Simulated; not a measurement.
**RaIn₂ in the AlB2-type structure**

The computed numbers are results of PBE, scalar-relativistic (no spin polarisation) in a plane-wave PAW code at 600 eV, Γ-centred 8×8×6 mesh, 0.05 eV Gaussian smearing. The datasets are the program's generated set soft_2.

```
CELL_PARAMETERS angstrom
4.99278 0.00000 0.00000
-2.49639 4.32388 0.00000
0.00000 0.00000 5.43963
ATOMIC_POSITIONS crystal
Ra 0.00000 0.00000 0.00000
In 0.33333 0.66667 0.50000
In 0.66667 0.33333 0.50000
```

The cell came from substitution into a structure type; no database entry of this phase was matched, which doesn't show that none exists.

The cell above was scaled in volume, and shape and atoms were relaxed at each volume within its symmetry. Energies are counted from the cell above.

| V (Å³/atom) | ΔE (meV/atom) | P (GPa) |
| --- | --- | --- |
| 36.99 | 10.7 | 1.7 |
| 37.58 | ? | ? |
| 38.36 | 1.4 | 0.6 |
| 39.14 | 0.0 | 0.0 |
| 39.93 | 1.2 | -0.5 |
| 40.71 | 4.6 | -0.9 |
| 41.88 | 13.1 | -1.4 |
| 43.06 | 25.1 | -1.9 |

Fill in the withheld row.

ΔE (meV/atom): 5.5, P (GPa): 1.2.

What do the points give for the equilibrium volume, the bulk modulus and its pressure derivative (third-order Birch–Murnaghan)?

V0 = 39.15 Å³/atom, B0 = 25 GPa, B0′ isn't fixed: the energies give 5.6, and a fit of the pressures differs by over 0.35.

B0·V0 = 25.4 GPa × 39.15 Å³ = 6.21 eV/atom sets the scale: near the minimum ΔE ≈ ½ B0 V0 x², with x = V/V0 − 1, and a pressure of 0.25 GPa squeezes the volume by about 1 %. At the ends of the curve: x = −5.5 % predicts 9.4 meV/atom and the run gives 10.7; x = +10.0 % predicts 31.0 meV/atom and the run gives 25.1. The lopsidedness is anharmonic: atoms resist being pushed together more than being pulled apart.

These numbers lack spin–orbit coupling. The run is a metal.

Wall-clock times with 3 atoms in the input, where recorded: PBE fixed-volume relaxation (7 runs), 28 to 44 s each; PBE single point, 70 s. They ran on 2 threads (processor not recorded). This isn't a like-for-like benchmark. The program was a development build.
